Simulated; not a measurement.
Relaxed structure of H on the (110) surface of SiC, its top face closed with H, its bottom face closed with H, one molecule per 53.5 Å² (the molecule's atoms stand last):

```yaml
crystal:
  lattice:
    - [6.15000, 0.00000, 0.00000]
    - [0.00000, 8.69741, 0.00000]
    - [0.00000, 0.00000, 24.96401]
  atoms:
    - { symbol: Si, position: [0.25000, 0.75000, 0.36756] }
    - { symbol: Si, position: [0.25000, 0.25000, 0.36756] }
    - { symbol: Si, position: [0.75000, 0.75000, 0.36756] }
    - { symbol: Si, position: [0.75000, 0.25000, 0.36756] }
    - { symbol: C, position: [0.50000, 0.12500, 0.36756] }
    - { symbol: C, position: [0.50000, 0.62500, 0.36756] }
    - { symbol: C, position: [0.00000, 0.12500, 0.36756] }
    - { symbol: C, position: [0.00000, 0.62500, 0.36756] }
    - { symbol: Si, position: [0.50000, 0.50000, 0.42915] }
    - { symbol: Si, position: [0.50000, 0.00000, 0.42915] }
    - { symbol: Si, position: [0.00000, 0.50000, 0.42915] }
    - { symbol: Si, position: [0.00000, 0.00000, 0.42915] }
    - { symbol: C, position: [0.75000, 0.87500, 0.42915] }
    - { symbol: C, position: [0.75000, 0.37500, 0.42915] }
    - { symbol: C, position: [0.25000, 0.87500, 0.42915] }
    - { symbol: C, position: [0.25000, 0.37500, 0.42915] }
    - { symbol: Si, position: [0.75005, 0.24966, 0.49068] }
    - { symbol: Si, position: [0.75000, 0.74964, 0.49065] }
    - { symbol: Si, position: [0.24995, 0.24966, 0.49068] }
    - { symbol: Si, position: [0.25000, 0.74964, 0.49065] }
    - { symbol: C, position: [0.00000, 0.62516, 0.49083] }
    - { symbol: C, position: [0.00000, 0.12516, 0.49087] }
    - { symbol: C, position: [0.50000, 0.62515, 0.49084] }
    - { symbol: C, position: [0.50000, 0.12521, 0.49085] }
    - { symbol: Si, position: [0.00000, 0.99909, 0.55211] }
    - { symbol: Si, position: [0.00000, 0.49925, 0.55208] }
    - { symbol: Si, position: [0.50000, 0.99922, 0.55208] }
    - { symbol: Si, position: [0.50000, 0.49926, 0.55211] }
    - { symbol: C, position: [0.25000, 0.37768, 0.55142] }
    - { symbol: C, position: [0.25007, 0.87762, 0.55136] }
    - { symbol: C, position: [0.75000, 0.37768, 0.55142] }
    - { symbol: C, position: [0.74993, 0.87762, 0.55136] }
    - { symbol: H, position: [0.24999, 0.84782, 0.31801] }
    - { symbol: H, position: [0.25000, 0.34781, 0.31801] }
    - { symbol: H, position: [0.75001, 0.84782, 0.31801] }
    - { symbol: H, position: [0.75000, 0.34781, 0.31801] }
    - { symbol: H, position: [0.50000, 0.05279, 0.33137] }
    - { symbol: H, position: [0.50000, 0.55280, 0.33137] }
    - { symbol: H, position: [0.00000, 0.05280, 0.33137] }
    - { symbol: H, position: [0.00000, 0.55281, 0.33137] }
    - { symbol: H, position: [0.00000, 0.09635, 0.60178] }
    - { symbol: H, position: [0.00000, 0.59678, 0.60175] }
    - { symbol: H, position: [0.50000, 0.09644, 0.60178] }
    - { symbol: H, position: [0.50000, 0.59675, 0.60180] }
    - { symbol: H, position: [0.24994, 0.30506, 0.58761] }
    - { symbol: H, position: [0.25020, 0.80498, 0.58756] }
    - { symbol: H, position: [0.75006, 0.30506, 0.58761] }
    - { symbol: H, position: [0.74980, 0.80498, 0.58756] }
    - { symbol: H, position: [0.00000, 0.81273, 0.66878] }
```

Level of theory: DFT PBE+D3(BJ), scalar-relativistic, plane waves, PAW. Settings: cutoff 420 eV, Γ-centred mesh 3×2×1 on the computed 49-atom cell, Gaussian smearing of 0.05 eV; collinear spin. A dipole correction removes the field between periodic images along c.

The slab and the molecular layer are also computed alone at these places.

Q: How does the adsorption energy per molecule split into interaction and deformation?

A: E_ads = -0.057 eV: interaction of the rigid parts -0.058 eV, deformation of the slab +0.002 eV, deformation of the molecule with its lateral interactions 0.000 eV.

Q: How much charge moves across the plane at z = 15.86 Å, midway between slab and molecule?

A: No net charge (under 0.01 e); half the integral of |Δρ| is 0.01 e.

Q: How does the density difference (whole less rigid parts, positive where electrons gather), summed over the plane, run along c?

A: (z (Å), Δρ (e/Å)): (5.96, 0.000), (6.10, 0.000), (6.38, 0.000), (6.52, 0.000), (6.80, 0.000), (6.93, 0.000), (7.07, 0.000), (7.35, 0.000), (7.49, 0.000), (7.63, 0.000), (7.91, 0.000), (8.04, 0.000), (8.32, 0.000), (8.46, 0.000), (8.60, 0.000), (8.88, 0.000), (9.01, 0.000), (9.15, 0.000), (9.43, 0.000), (9.57, 0.000), (9.85, 0.000), (9.99, 0.000), (10.12, 0.000), (10.40, 0.000), (10.54, 0.000), (10.68, 0.000), (10.96, 0.000), (11.10, 0.000), (11.37, 0.000), (11.51, 0.000), (11.65, 0.000), (11.93, 0.000), (12.07, 0.000), (12.20, 0.001), (12.48, 0.001), (12.62, 0.000), (12.90, -0.001), (13.04, -0.001), (13.18, -0.001), (13.45, -0.001), (13.59, 0.000), (13.73, 0.001), (14.01, 0.001), (14.15, 0.000), (14.42, -0.004), (14.56, -0.006), (14.70, -0.007), (14.98, -0.005), (15.12, -0.003), (15.26, 0.000), (15.53, 0.005), (15.67, 0.007), (15.95, 0.007), (16.09, 0.006), (16.23, 0.005), (16.50, 0.002), (16.64, 0.000), (16.78, -0.001), (17.06, -0.002), (17.20, -0.002), (17.47, -0.001), (17.61, -0.001), (17.75, -0.001), (18.03, 0.000), (18.17, 0.000), (18.31, 0.000), (18.58, 0.000), (18.72, 0.000), (19.00, 0.000), (19.14, 0.000)

Wall times, where recorded: PBE+D3(BJ) cell relaxation (2 atoms), 2.2 s on 2 threads; PBE+D3(BJ) single point (4 runs), 13 to 98 s each on 1 to 4 threads; PBE+D3(BJ) relaxation (3 runs, 48 to 49 atoms), 51 s to 12 min each on 4 threads. They ran on various Arm Neoverse and Intel Xeon processors (where recorded). Launch command of the longest: `dft run input.yaml --threads 4 --pin off --max-ram 10240MiB --backend cpu --events-out ev --progress --plain --runs-dir out`. Each time covers all that its run computed. Some hosts were shared, and the program was a development build.
